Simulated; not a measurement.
## Formation energy of Ra3Pd in the antiAuCu3 structure

Computed with an electronic-structure code (plane waves, PAW, 600 eV cutoff): PBEsol, scalar-relativistic, no spin polarisation, Γ-centred 6×6×6 mesh, 0.05 eV Gaussian smearing; PAW files: the program's generated set soft_2.

The cell came from substitution into a structure type; no database entry of this phase was matched, which doesn't show that none exists.

It takes space group Pm-3m (No. 221, cubic). Conventional cell: a = 5.531 Å, b = 5.531 Å, c = 5.531 Å, α = 90.00°, β = 90.00°, γ = 90.00°. Ra (site symmetry 4/mmm) is surrounded by 8 Ra at 3.91 Å and 4 Pd at 3.91 Å. Pd (site symmetry m-3m) is surrounded by 12 Ra at 3.91 Å. (Shells end 15 % past the nearest neighbour.)

The elements were computed in their standard states with the same datasets, cutoff and functional (metals past bismuth relaxed, though not below 94.5 % of their measured volumes, the rest of the way estimated from pressure and bulk modulus). Total energies depend on the potentials used, so only differences within one code and one set of settings carry meaning.

Energy of the relaxed cell (4 atoms, smearing extrapolated to zero): -52462.139 eV. Elements, in eV/atom: Ra -15185.392, Pd -6906.651.

What is the formation energy?

[-52462.139 − (3 × -15185.392 + 1 × -6906.651)] / 4 = 0.17 eV/atom, or 17 kJ per mole of atoms.

The value is for 0 K, without zero-point energy. A positive value means that this structure is unstable even against the elements at this level.

The equation of state has an unusual shape (B0′ outside 2.8 to 7.5), so B0 is less sure. No spin–orbit coupling, a notable omission for heavy elements.

Timing: 5 of the runs behind this (PBEsol single point; inputs of 4 atoms) took 11 to 43 s of wall time each (median 12 s), on 4 threads (processor not recorded). The program was a development build.
